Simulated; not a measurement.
NbN4Si2:
```yaml
crystal:
  lattice:
    - [2.96602, 0.00000, 0.00000]
    - [-1.48301, 2.56865, 0.00000]
    - [0.00000, 0.00000, 40.00000]
  atoms:
    - { symbol: N, position: [0.33333, 0.66667, 0.41242] }
    - { symbol: Si, position: [0.66667, 0.33333, 0.42475] }
    - { symbol: N, position: [0.66667, 0.33333, 0.46850] }
    - { symbol: Nb, position: [0.00000, 0.00000, 0.50000] }
    - { symbol: N, position: [0.66667, 0.33333, 0.53150] }
    - { symbol: Si, position: [0.66667, 0.33333, 0.57525] }
    - { symbol: N, position: [0.33333, 0.66667, 0.58758] }
```
The run is spin-polarised; directions of the spins, atom by atom: 0 0 0 ↓ 0 0 0.
The layer is periodic in x and y and isolated along z.

Relaxed with PBE.

Q: All from PBE in a plane-wave PAW code, unless another level is named. Give the electronic character.

A: metallic.

Q: Next, the work function?

A: 5.64 eV.

Space group P-6m2 (MA2Z4 (prismatic core, outer Z over the empty site)-type). The layer was typed in or built on a layer type; whether it exists free-standing was not checked. The PBE relaxation kept the symmetry of its start; its stability against distortions is not shown here. Spin order of the final state: ferromagnetic, the only order run, not a proven ground state. The cell computed holds one magnetic atom, so no antiferromagnetic order was within reach. No Hubbard U is applied.

Potentials: the later of the program's two PAW sets.
